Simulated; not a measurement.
Ru:
Space group I4/mmm (No. 139); a = 3.1967 Å, b = 3.1967 Å, c = 2.7059 Å, α = 90.00°, β = 90.00°, γ = 90.00°

| atom | site | symmetry | x | y | z |
|---|---|---|---|---|---|
| Ru | 2a | 4/mmm | 0.0000 | 0.0000 | 0.0000 |
(The calculation used a cell of 1 atom; values per cell refer to that cell.)
The run is spin-polarised.

Relaxed at zero pressure with plane-wave PAW PBEsol.

The volume is raised by 6 % and shape and atoms relax at that volume. What pressure results, and how do the axes share the change?

-15.3 GPa; a 2.2 %, b 2.2 %, c 1.5 %; the energy rises by 42 meV/atom.

Give the new structure.


Space group I4/mmm (No. 139); a = 3.267 Å, b = 3.267 Å, c = 2.747 Å, α = 90.00°, β = 90.00°, γ = 90.00°

```tsv
atom	site	symmetry	x	y	z
Ru	2a	4/mmm	0.0000	0.0000	0.0000
```

The phase is kept; no other phase was compared at this pressure.

The start of the workflow was typed in or built on a structure type; neither database checked (COD, Materials Project) lists it. It is not the phase usual at ambient conditions (space group No. 194). Symmetry was held in the PBEsol relaxation; its stability against distortions is not shown here. Spin order of the final state: ferromagnetic, chosen from 4 collinear starts compared on coarse meshes (ties went to the first, and starts can fall back to one state), not a proven ground state. Axis ratios of metals converge slowly with the k-mesh, so a and c are less sure than the volume.

Potentials: the earlier of the program's two PAW sets. The files were generated under PBE; for other functionals the program regenerates the frozen cores, and for LDA and PBEsol the local potential too.
